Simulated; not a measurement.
Ba₂ZnN₂: computed property card

Ba2ZnN2:
```
Ba2ZnN2
1.0
   -2.06216     2.06216     6.39737
    2.06216    -2.06216     6.39737
    2.06216     2.06216    -6.39737
Ba Zn N
2 1 2
Direct
  0.65547   0.65547   0.00000
  0.34453   0.34453   0.00000
  0.00000   0.00000   0.00000
  0.85807   0.85807   0.00000
  0.14193   0.14193   0.00000
```

Space group I4/mmm (No. 139); conventional cell a = 4.124 Å, b = 4.124 Å, c = 12.795 Å, α = 90.00°, β = 90.00°, γ = 90.00°.

Method: DFT-PBEsol with PAW potentials. The cell and atoms are relaxed at this level. Other levels are named where they apply.

Cell and energy:

- Volume per atom: 21.76 Å³
- Density: 5.62 g/cm³
- Formation energy from the elements (no fitted shifts): -0.53 eV/atom

Electronic structure:

- Band gap: 0.42 eV (smallest direct gap 0.43 eV)
- Valence-band maximum: at Γ
- Conduction-band minimum: at X (2 equivalent valleys)
- Electron effective mass: 0.43, 2.2, 2.4 mₑ (principal values)
- Electron effective mass with spin–orbit coupling: 0.43, 2.2, 2.5 mₑ (principal values)
- Hole effective mass, band 1 of 2 at the edge: 0.74 along x, 2.4 along z (mₑ)
- Hole effective mass, band 2 of 2 at the edge: 0.36 along x, 2.4 along z (mₑ)
- Hole effective mass with spin–orbit coupling: 0.46, 0.46, 2.2 mₑ (principal values)
- HSE06 gap on the PBEsol cell: 1.20 eV
- Gap with spin–orbit coupling: 0.36 eV

Mechanics:

* **Bulk modulus (Birch–Murnaghan fit)**: 575 kbar
* **Pressure derivative B′**: 5.0

Dielectric response:

Electronic dielectric constant ε∞ (DFPT): 6.03 (xx = yy), 10.8 (zz)
Born charges (a third of the trace): Ba +3.03, Zn +0.63, N -3.34 e

Charges:

- Bader charges: Ba +1.31, Zn +0.49, N -1.55 e

The first step of the workflow began from a Materials Project structure, measured or hypothetical; the Crystallography Open Database files this formula in space group No. 139, but the cells were not matched. Its standing as an ambient phase is unchecked. The PBEsol relaxation kept the symmetry of its start; whether a distortion lowers the energy is not shown. The references are the lowest solids computed at this level, not always the standard phases (solids in place of the gases). Spin–orbit coupling is left out wherever it is not named.

Potentials: the later of the program's two PAW sets.
